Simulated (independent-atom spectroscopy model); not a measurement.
## X-ray reflectivity of NiO / WO₃ / CoSi₂ / Al₂O₃

Model calculation of the specular X-ray reflectivity by Parratt recursion with Névot-Croce roughness and Henke factors; no beam divergence or background; θ is the grazing angle of incidence, not 2θ. Photon energy 6930.3 eV; layers from the top.

```
layer  density (g/cm³)  thickness (nm)  roughness of its top (nm)
  NiO             5.69            25.1                       0.88
  WO₃             7.07              23                       0.56
CoSi₂             4.44            3.56                       0.54
Al₂O₃             3.95       substrate                       0.72
```

```
θ (°)  log₁₀ R
 0.07     0.00
 0.09     0.00
 0.11    -0.01
 0.13    -0.01
 0.15    -0.01
 0.17    -0.01
 0.19    -0.01
 0.21    -0.01
 0.23    -0.01
 0.25    -0.02
 0.27    -0.02
 0.29    -0.02
 0.31    -0.03
 0.33    -0.03
 0.35    -0.04
 0.37    -0.06
 0.39    -0.16
 0.41    -1.12
 0.43    -0.70
 0.45    -1.02
 0.47    -1.03
 0.49    -1.31
 0.51    -1.89
 0.53    -1.50
 0.55    -1.44
 0.57    -1.73
 0.59    -1.91
 0.61    -1.79
 0.63    -1.89
 0.65    -2.31
 0.67    -2.55
 0.69    -2.18
 0.71    -2.08
 0.73    -2.26
 0.75    -2.57
 0.77    -2.57
 0.79    -2.46
 0.81    -2.56
 0.83    -2.96
 0.85    -3.22
```

The reflectivity stays below one half from 0.41° on. Away from its ends the grid shows 5 minima deeper than 0.02 in log₁₀ R, and log₁₀ R is -3.2 at 0.85°.
